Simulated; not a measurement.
Mg (hcp (Mg type), P6_3/mmc) at seven volumes, LDA in a plane-wave PAW code, shape and atoms relaxed at each. One row is withheld.

```tsv
V (Å³/atom)	P (GPa)
19.655	4.53
20.303	2.79
20.951	1.29
21.599	0.01
22.247	-1.10
22.895	-2.05
23.543	?
```

Q: Fit the shown pressures and predict the withheld one.

A: Third-order Birch–Murnaghan: P = (3/2)B₀(x^(7/2) − x^(5/2))[1 + (3/4)(B′ − 4)(x − 1)] with x = (V₀/V)^(2/3). Least squares on the six rows gives V₀ = 21.603 Å³/atom, B₀ = 39.66 GPa, B′ = 4.01. At V = 23.543, x = 0.9443 and P = -2.87 GPa. The run itself gave -2.86 GPa.

Symmetry was held in the LDA relaxation.

Potentials: the earlier of the program's two PAW sets. The files were generated under PBE; for other functionals the program regenerates the frozen cores, and for LDA and PBEsol the local potential too.
